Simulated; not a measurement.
# SiGe$_{3}$, first-principles data

SiGe3:
```
SiGe3
1.0
    3.96655     0.00000     0.00000
    0.00000     3.96655     0.00000
    0.00000     0.00000     5.59420
Si Ge
1 3
Direct
  0.00000   0.00000   0.00000
  0.50000   0.00000   0.24409
  0.50000   0.50000   0.50000
  0.00000   0.50000   0.75591
```

Space group P-4m2 (No. 115); conventional cell a = b = 3.9665 Å, c = 5.5942 Å, α = β = γ = 90.00°.

Method: PBEsol (plane waves, PAW). Geometry: relaxed at this level of theory. Other levels are named where they apply.

Cell and energy:

| Quantity | Result |
|---|---|
| Volume per atom | 22.00 Å³ |
| Density | 4.64 g/cm³ |
| Formation energy from the elements (no fitted shifts) | 0.013 eV/atom |

Electronic structure:

| Quantity | Value |
|---|---|
| Band gap | 0.22 eV (indirect) |
| Valence-band maximum | at Γ |
| Conduction-band minimum | at R (2 equivalent valleys) |
| Smallest direct gap on the standard path | 0.54 eV |
| Electron effective mass | 0.069, 0.099, 0.20 mₑ (principal values) |
| Electron effective mass with spin–orbit coupling | 0.069, 0.099, 0.20 mₑ (principal values) |
| Hole effective mass, band 1 of 2 at the edge | 1.8 along x, 0.23 along z (mₑ) |
| Hole effective mass, band 2 of 2 at the edge | 0.033 along x, 0.23 along z (mₑ) |
| Hole effective mass with spin–orbit coupling | 0.060, 0.060, 0.21 mₑ (principal values) |
| HSE06 gap on the PBEsol cell | 0.94 eV |
| Gap with spin–orbit coupling | 0.14 eV |

Mechanics:

| Item | Result |
|---|---|
| Bulk modulus (Birch–Murnaghan fit) | 74.0 GPa |
| Pressure derivative B′ | 4.9 |
| Elastic constants (relaxed ions, GPa) | C11 = 154, C12 = 22.3, C13 = 48.5, C33 = 126, C44 = 64.9, C66 = 39.7 |
| Mechanical stability | stable (all eigenvalues of C positive) |
| Hill bulk and shear moduli | 74.7 and 53.2 GPa |
| Young's modulus | 129 GPa |
| Poisson's ratio | 0.21 |
| Debye temperature from the elastic constants | 398 K |

Dielectric response:

| Quantity | Result |
|---|---|
| Electronic dielectric constant ε∞ (DFPT) | 17.7 (xx = yy), 17.5 (zz) |
| Born charges (a third of the trace) | Si -0.01, Ge -0.08 to +0.17 e |

Phonons:

| Quantity | Result |
|---|---|
| Highest zone-centre frequency (without LO–TO term) | 392 cm⁻¹ |
| Zone-centre stability | no imaginary mode at Γ |

The start of the workflow was typed in or built on a structure type; neither database checked (COD, Materials Project) lists it. Its standing as an ambient phase is unchecked. Symmetry was held in the PBEsol relaxation. The references are the lowest solids computed at this level, not always the standard phases. Spin–orbit coupling is left out wherever it is not named.

Potentials: the earlier of the program's two PAW sets. The files were generated under PBE; for other functionals the program regenerates the frozen cores, and for LDA and PBEsol the local potential too.
